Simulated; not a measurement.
C:
```
C
1.0
    9.40668     0.00000     0.00000
   -4.70334     8.14642     0.00000
    0.00000     0.00000    26.00000
C
18
Direct
  0.15127   0.00000   0.50000
  0.15127   0.15127   0.50000
  0.00000   0.15127   0.50000
  0.84873   0.00000   0.50000
  0.84873   0.84873   0.50000
  0.00000   0.84873   0.50000
  0.29917   0.00000   0.50000
  0.29917   0.29917   0.50000
  0.00000   0.29917   0.50000
  0.70083   0.00000   0.50000
  0.70083   0.70083   0.50000
  0.00000   0.70083   0.50000
  0.42908   0.00000   0.50000
  0.42908   0.42908   0.50000
  0.00000   0.42908   0.50000
  0.57092   0.00000   0.50000
  0.57092   0.57092   0.50000
  0.00000   0.57092   0.50000
```
The layer is periodic in x and y and isolated along z.

Relaxed with r²SCAN+D4. Special points in fractions of this cell's reciprocal vectors: Γ (0.000, 0.000, 0.000); M (0.500, 0.000, 0.000); K (0.333, 0.333, 0.000).

Question: List the band energies nearest the valence-band maximum at these points for r²SCAN+D4 (plane waves, PAW).

Answer: In eV from the valence-band maximum; about four levels below and three above (degenerate sets whole), none deeper than 8.9 eV; points with the same levels are listed once.

```csv
k,below,above
Γ,-1.93 -1.93 -0.89 0.00 0.00,0.59 0.59 3.33
M,-1.61 -1.60 -1.50 -0.66,1.33 2.73 2.86
K,-1.61 -1.61 -1.47 -1.33,2.44 2.55 2.55
```

Space group P6/mmm (graphdiyne-type). The layer was typed in or built on a layer type; whether it exists free-standing was not checked. It is flat by the symmetry kept. The r²SCAN+D4 relaxation kept the symmetry of its start; whether a distortion lowers the energy is not shown.

Potentials: the later of the program's two PAW sets.
